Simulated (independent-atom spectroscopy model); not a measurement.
**TiI₄: microprobe k-ratios**

Material: TiI₄, density 5.041 g/cm³ (from a cell in the Crystallography Open Database). Simulated microprobe data: single-scattering Monte Carlo (8000 tracks, Dirac elastic cross sections, Joy-Luo stopping), k-ratios against notional pure-element standards, absorption on the way out, no fluorescence or Coster-Kronig feeding. H to Be give no line.

Beam 20 keV at normal incidence, take-off angle 52.5°.

```
 line  mass share (%)  k-ratio  k / mass fraction  escaping fraction  mean depth (nm)
Ti Kα             8.6   0.0946               1.10               0.92              510
 I Lα            91.4    0.906               0.99               0.89              510
```

Run: 0.92 s of CPU time on 1 thread of Intel(R) Xeon(R) Processor @ 2.60GHz (shared host), peak memory 0.87 GiB. The time includes the standards where they had not yet been cached.
